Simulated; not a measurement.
A run. Input:

Input:
```yaml
crystal:
  lattice:
    - [3.2100001965, 0.0, 0.0]
    - [-1.6050000983, 2.7799417163, 0.0]
    - [0.0, 0.0, 5.21304]
  atoms:
    - { symbol: Mg, position: [0.3333333333, 0.6666666667, 0.75] }
    - { symbol: Mg, position: [0.6666666667, 0.3333333333, 0.25] }
kpoints:
  mp_grid: { grid: [12, 12, 7] }
basis: { xc_grid: 2 }
hamiltonian:
  xc: pbe
  dispersion: d3bj
  pseudopotentials: { kind: paw }
scf:
  occupations: { method: gaussian, width: 0.1 }
relax:
  f_tol: 0.02
  max_steps: 150
  cell: {}
output: { eigenvalues: true }
```

Output (shortened):

```
Pseudopotential: Mg, paw, valence charge 10
Functional definition: PBE
Crystal: 2 atoms, lattice volume = 46.519 Å³
Basis set: ecut = 420 eV, 941 PW (Γ), exchange–correlation on 48×48×72 points (8 copies of the dense FFT grid, shifted against one another)
Bands: 14, of which v1, the nominal top of the filled ones, is band 10 counted from 1 (9 counted from 0)
Symmetry: 24 space group operations
Space group: P63/mmc (ITA 194), of the structure as read, at distance tolerance 3.6e-5 Å
k-points: 76 of 1008
SCF iter   1: F=—  HF=-3848.165960 eV  |F-HF|=—  |Δ(HF+E_count)|=         —  Δρ=9.63e-4  dr2=5.23e-4  ethr=1.77e-3  ⟨swp⟩=5.0  Hψ=5389  notcnv=0
preconditioner: auto → none
SCF iter   2: F=—  HF=-3848.165551 eV  |F-HF|=—  |Δ(HF+E_count)|=   4.09e-4  Δρ=6.36e-4  dr2=2.33e-4  ethr=2.61e-6  ⟨swp⟩=2.0  Hψ=2212  notcnv=0
SCF iter   3: F=—  HF=-3848.165566 eV  |F-HF|=—  |Δ(HF+E_count)|=   1.52e-5  Δρ=2.90e-4  dr2=1.87e-5  ethr=1.17e-6  ⟨swp⟩=2.0  Hψ=1827  notcnv=0
SCF iter   4: F=—  HF=-3848.165575 eV  |F-HF|=—  |Δ(HF+E_count)|=   8.65e-6  Δρ=1.09e-4  dr2=2.29e-6  ethr=9.36e-8  ⟨swp⟩=2.0  Hψ=1670  notcnv=0
iter 5 did not close the SCF: its close was put off for the readings that it lacked (scf_convergence_deferred on its scf_iter line)
SCF iter   5: F=-3848.165573 eV  HF=-3848.165573 eV  |F-HF|=3.29e-8  |Δ(HF+E_count)|=   2.28e-6  Δρ=1.24e-5  dr2=2.67e-8  ethr=1.15e-8  ⟨swp⟩=2.0  Hψ=1765  notcnv=0
SCF iter   6: F=-3848.165573 eV  HF=-3848.165573 eV  |F-HF|=8.14e-9  |Δ(HF+E_count)|=   1.20e-8  Δρ=5.30e-6  dr2=5.00e-9  ethr=1.33e-10  ⟨swp⟩=2.3  Hψ=3359  notcnv=0
SCF 1 converged in 6 iterations: F = -3848.165573 eV  dr2 = 5.00e-9
relax step   1: F+E_penalty+E_count = -3848.16557263 eV  Δ(F+E_penalty+E_count) = +0.000e0 eV  max|allowed force component| = 4.626e-17 eV/Å  Δτ_max = 0.0000 Å  P = -2.428 GPa  Ω = 46.519 Å³  (6 SCF iters, dr2 threshold 1.00e-7 eV, accepted)
Crystal: 2 atoms, lattice volume = 44.003 Å³
Basis set: ecut = 420 eV, 845 PW (Γ), exchange–correlation on 48×48×72 points (8 copies of the dense FFT grid, shifted against one another)
iter 1 solved again at ethr=5.45e-7 eV; its pass at ethr=3.10e-3 eV (dr2=1.09e-4 eV) is discarded
SCF iter   1: F=—  HF=-3848.191271 eV  |F-HF|=—  |Δ(HF+E_count)|=         —  Δρ=4.61e-4  dr2=1.11e-4  ethr=5.45e-7  ⟨swp⟩=2.3  Hψ=8293  notcnv=0
preconditioner: auto → none
SCF iter   2: F=—  HF=-3848.191047 eV  |F-HF|=—  |Δ(HF+E_count)|=   2.24e-4  Δρ=2.33e-4  dr2=2.73e-5  ethr=5.45e-7  ⟨swp⟩=1.1  Hψ=1126  notcnv=0
SCF iter   3: F=-3848.190983 eV  HF=-3848.190983 eV  |F-HF|=1.40e-7  |Δ(HF+E_count)|=   6.44e-5  Δρ=1.49e-5  dr2=4.05e-8  ethr=1.00e-9  ⟨swp⟩=4.6  Hψ=5772  notcnv=0
SCF 2 converged in 3 iterations: F = -3848.190983 eV  dr2 = 4.05e-8
relax step   2: F+E_penalty+E_count = -3848.19098262 eV  Δ(F+E_penalty+E_count) = -2.541e-2 eV  max|allowed force component| = 1.388e-17 eV/Å  Δτ_max = 0.0000 Å  P = -0.548 GPa  Ω = 44.003 Å³  energy of the carried Pulay correction = +5.075e-5 eV  (3 SCF …
Crystal: 2 atoms, lattice volume = 43.309 Å³
iter 1 solved again at ethr=7.05e-8 eV; its pass at ethr=3.10e-3 eV (dr2=1.41e-5 eV) is discarded
SCF iter   1: F=—  HF=-3848.192249 eV  |F-HF|=—  |Δ(HF+E_count)|=         —  Δρ=1.50e-4  dr2=1.19e-5  ethr=7.05e-8  ⟨swp⟩=3.0  Hψ=7980  notcnv=0
preconditioner: auto → none
SCF iter   2: F=—  HF=-3848.192209 eV  |F-HF|=—  |Δ(HF+E_count)|=   4.01e-5  Δρ=7.57e-5  dr2=2.87e-6  ethr=5.97e-8  ⟨swp⟩=1.1  Hψ=1120  notcnv=0
SCF iter   3: F=-3848.192202 eV  HF=-3848.192202 eV  |F-HF|=1.43e-8  |Δ(HF+E_count)|=   6.65e-6  Δρ=5.43e-6  dr2=5.62e-9  ethr=1.00e-9  ⟨swp⟩=4.1  Hψ=5530  notcnv=0
SCF 3 converged in 3 iterations: F = -3848.192202 eV  dr2 = 5.62e-9
relax step   3: F+E_penalty+E_count = -3848.19220216 eV  Δ(F+E_penalty+E_count) = -1.220e-3 eV  max|allowed force component| = 3.932e-17 eV/Å  Δτ_max = 0.0000 Å  P = +0.084 GPa  Ω = 43.309 Å³  energy of the carried Pulay correction = +6.534e-5 eV  (3 SCF …
Crystal: 2 atoms, lattice volume = 43.399 Å³
iter 1 solved again at ethr=9.03e-10 eV; its pass at ethr=3.10e-3 eV (dr2=1.81e-7 eV) is discarded
SCF iter   1: F=—  HF=-3848.192244 eV  |F-HF|=—  |Δ(HF+E_count)|=         —  Δρ=2.13e-5  dr2=2.11e-7  ethr=9.03e-10  ⟨swp⟩=3.0  Hψ=7954  notcnv=0
preconditioner: auto → none
SCF iter   2: F=—  HF=-3848.192226 eV  |F-HF|=—  |Δ(HF+E_count)|=   1.78e-5  Δρ=9.58e-6  dr2=4.45e-8  ethr=9.03e-10  ⟨swp⟩=2.1  Hψ=1264  notcnv=0
SCF iter   3: F=-3848.192226 eV  HF=-3848.192226 eV  |F-HF|=2.46e-11  |Δ(HF+E_count)|=   8.72e-8  Δρ=3.72e-7  dr2=3.46e-11  ethr=1.54e-10  ⟨swp⟩=4.0  Hψ=3117  notcnv=0
SCF 4 converged in 3 iterations: F = -3848.192226 eV  dr2 = 3.46e-11
relax step   4: F+E_penalty+E_count = -3848.19222601 eV  Δ(F+E_penalty+E_count) = -2.385e-5 eV  max|allowed force component| = 3.238e-17 eV/Å  Δτ_max = 0.0000 Å  P = -0.001 GPa  Ω = 43.399 Å³  energy of the carried Pulay correction = +6.343e-5 eV  (3 SCF …
Crystal: 2 atoms, lattice volume = 43.399 Å³
iter 1 solved again at ethr=3.03e-8 eV; its pass at ethr=3.10e-3 eV (dr2=6.07e-6 eV) is discarded
SCF iter   1: F=—  HF=-3848.192166 eV  |F-HF|=—  |Δ(HF+E_count)|=         —  Δρ=2.23e-5  dr2=2.82e-8  ethr=3.03e-8  ⟨swp⟩=3.2  Hψ=8202  notcnv=0
preconditioner: auto → none
SCF iter   2: F=—  HF=-3848.192148 eV  |F-HF|=—  |Δ(HF+E_count)|=   1.80e-5  Δρ=1.02e-5  dr2=5.51e-9  ethr=1.41e-10  ⟨swp⟩=2.0  Hψ=1834  notcnv=0
SCF iter   3: F=—  HF=-3848.192148 eV  |F-HF|=—  |Δ(HF+E_count)|=   2.57e-8  Δρ=1.60e-6  dr2=1.69e-10  ethr=2.76e-11  ⟨swp⟩=2.0  Hψ=1828  notcnv=0
SCF iter   4: F=-3848.192148 eV  HF=-3848.192148 eV  |F-HF|=1.36e-12  |Δ(HF+E_count)|=  9.73e-10  Δρ=1.13e-7  dr2=1.55e-12  ethr=1.00e-12  ⟨swp⟩=6.3  Hψ=4918  notcnv=0
SCF 5 converged in 4 iterations: F = -3848.192148 eV  dr2 = 1.55e-12
relax step   5: F+E_penalty+E_count = -3848.19214773 eV  Δ(F+E_penalty+E_count) = +7.828e-5 eV  max|allowed force component| = 1.619e-17 eV/Å  Δτ_max = 0.0000 Å  P = +0.001 GPa  Ω = 43.399 Å³  stress off target by 8.68e-4 GPa  SCF on the basis re-selected at …
basis re-selected at this cell: Δ(F+E_penalty+E_count) = +7.828e-5 eV, ΔP = +0.002 GPa vs the last step
the relaxation is at rest under the 24 symmetry operations that the run kept from its start: a minimum is not shown …
SCF converged after 4 iterations
Stability not checked: this state was not tested for a lower state beside it, because too few of the mixer's solves of this state at the end of the SCF gave a …
Free energy (F): -3848.192148 eV
Harris-Foulkes:  -3848.192148 eV  (|F-HF|=1.36e-12)
Internal energy: -3848.188747 eV  (E = F + TS)
E sigma→0 (E₀):  -3848.190447 eV
Entropy (-TS):   -0.003401 eV (-1.701 meV/atom)
Fermi energy:    6.049316 eV
--- Per-component energies (eV) ---
  E_band       = -704.505654
  E_kinetic    = 150.423424
  E_local      = -3196.293269  (includes V_loc(G=0)·N_el)
  E_nonlocal   = 191.347365
  E_hartree    = 1139.882623
  E_xc         = -57.292603
  E_vxc        = -73.930081  (∫ρ·V_xc dr)
  E_paw        = -584.716053  (= ΣΔE_a)
  E_vpaw       = -55.818284  (= ΣTr[D̂ρ^β])
  E_aug_tail   = -0.000006  (compensation charges beyond the density's cutoff)
  E_ewald      = -1490.940275
  E_disp       = -0.599953  (pairwise vdW)
  E_smearing   = -0.003401  (= −TS)
  E_closure    =  0.000000  (closes the sum)
  Σ components = -3848.192148   (vs F -3848.192148, Δ=0.00e0)
  [band-id]    e_kinetic+e_local+e_nonlocal+2·e_hartree+e_vxc+e_vpaw+e_augmentation_tail = -704.505604   (vs E_band -704.505654, Δ=4.98e-5)
--- Forces (eV/Å), atoms counted from 1 ---
  atom   1  Mg     0.00000000     0.00000000     0.00000000
  atom   2  Mg     0.00000000     0.00000000     0.00000000
  max |Σ_I F_I| component: 9.25e-18 eV/Å
--- Stress (GPa, compression-positive) ---
        0.000868       0.000000       0.000000
        0.000000       0.000868       0.000000
        0.000000       0.000000       0.000707
  P = ⅓ Tr σ = 0.0008 GPa (0.008 kbar)
--- Band table (eV; the first three rows and the last of 76) ---
  k-point 0: bands = ["-69.7926", "-69.7884", "-36.5683", "-36.5315", "-36.5315", "-36.5260", "-36.5249", "-36.5249", "-1.0515", "4.4381", "5.0297", "17.2229", "17.2229", "17.4245"]
  k-point 1: bands = ["-69.7924", "-69.7886", "-36.5662", "-36.5312", "-36.5312", "-36.5281", "-36.5252", "-36.5252", "-0.9299", "3.2065", "6.4677", "17.3153", "17.3153", "17.3685"]
  k-point 2: bands = ["-69.7918", "-69.7892", "-36.5603", "-36.5340", "-36.5302", "-36.5302", "-36.5261", "-36.5261", "-0.5662", "1.9332", "8.3598", "15.1070", "17.5758", "17.5758"]
  k-point 75: bands = ["-69.7879", "-69.7879", "-36.5577", "-36.5577", "-36.5492", "-36.5464", "-36.5334", "-36.5334", "6.2029", "6.2029", "6.3948", "7.1747", "7.8999", "7.8999"]
--- Relaxed structure (4 steps of the walk, 4 accepted, 1 SCFs on fresh bases) ---
  F+E_penalty+E_count = -3848.19214773 eV   max|allowed force component| = 1.619e-17 eV/Å   (the final SCF, on the basis selected at the relaxed cell)
  cell:  # Å, volume = 43.3993 Å³
    - [3.1525331176626223, 2.8350725750053306e-11, 0.0]
    - [-1.5762665588558635, 2.730173766153412, 0.0]
    - [0.0, 0.0, 5.04234843728185]
  atoms:
    - { symbol: Mg, position: [0.3333333333333333, 0.6666666666666667, 0.7499999999999999] }
    - { symbol: Mg, position: [0.6666666666666667, 0.3333333333333333, 0.24999999999999997] }
```

Cost: very roughly 10 core-seconds on shared cores.

Space group P6_3/mmc (hcp (Mg type)). The cell was relaxed with PBE+D3(BJ) under the symmetry of its start. The pairwise dispersion correction was not fitted to metals.

Potentials: the later of the program's two PAW sets.

The program is a plane-wave DFT code.
